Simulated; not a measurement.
## Property card for TbO$_{2}$

TbO$_{2}$:
```yaml
crystal:
  lattice:
    - [1.86103, 1.07447, 6.07087]
    - [-1.86103, 1.07447, 6.07087]
    - [0.00000, -2.14893, 6.07087]
  atoms:
    - { symbol: Tb, position: [0.00000, 0.00000, 0.00000], spin: 6.1 }
    - { symbol: O, position: [0.37498, 0.37498, 0.37498], spin: 0.2 }
    - { symbol: O, position: [0.12502, 0.12502, 0.12502], spin: -0.2 }
    - { symbol: Tb, position: [0.50000, 0.50000, 0.50000], spin: -6.1 }
    - { symbol: O, position: [0.87498, 0.87498, 0.87498], spin: -0.2 }
    - { symbol: O, position: [0.62502, 0.62502, 0.62502], spin: 0.2 }
```

Space group Fm-3m (No. 225), fluorite, when the slight rhombohedral distortion of the antiferromagnetic cell above is averaged out; conventional cell a = 5.2617 Å, b = 5.2617 Å, c = 5.2617 Å, α = 90.00°, β = 90.00°, γ = 90.00°.

Method: DFT-r²SCAN with PAW potentials. Structure relaxed to zero pressure with the same functional. Other levels are named where they apply.

### Cell and energy

```json
{
  "volume_per_atom": "12.14 Å³",
  "density": "8.71 g/cm³"
}
```

### Electronic structure

```json
{
 "band_gap": "1.09 eV (indirect)",
 "valence_band_maximum": "on the Γ–S0 line, 86 % of the way from Γ (k = 0.000, 0.297, -0.297)",
 "conduction_band_minimum": "at L (3 equivalent valleys)",
 "smallest_direct_gap_on_the_standard_path": "1.13 eV",
 "electron_effective_mass": "2.1, 13, 13 mₑ (principal values)",
 "Weight of the conduction-edge state by species (Voronoi cells)": "Tb 97 %, O 3 %",
 "hole_effective_mass": "1.3, 3.4, 3.5 mₑ (principal values)",
 "Weight of the valence-edge state by species (Voronoi cells)": "O 86 %, Tb 14 %"
}
```

### Magnetism

```json
{
  "magnetic_order": "antiferromagnetic",
  "net_moment": "0.00 μB per atom"
}
```

### Charges

```json
{
 "bader_charges": "Tb +2.44, O -1.22 e"
}
```

The workflow started from an entry of the Crystallography Open Database (COD). Its standing as an ambient phase is unchecked. The r²SCAN relaxation kept the symmetry of its start, as lowered by the spin order; its stability against distortions is not shown here. Spin order of the final state: antiferromagnetic, chosen from 3 collinear starts compared on coarse meshes (ties went to the first, and starts can fall back to one state), not a proven ground state. Caveat: open 4f shells can settle in a state that is not the lowest. Other orbital occupations within this spin state were not tried. No Hubbard U is applied. Point labels and valley counts follow the cell and symmetry of the run, lower than the named group. Scalar-relativistic: spin–orbit coupling is off unless named, which matters more the heavier the elements.

Potentials: the later of the program's two PAW sets.
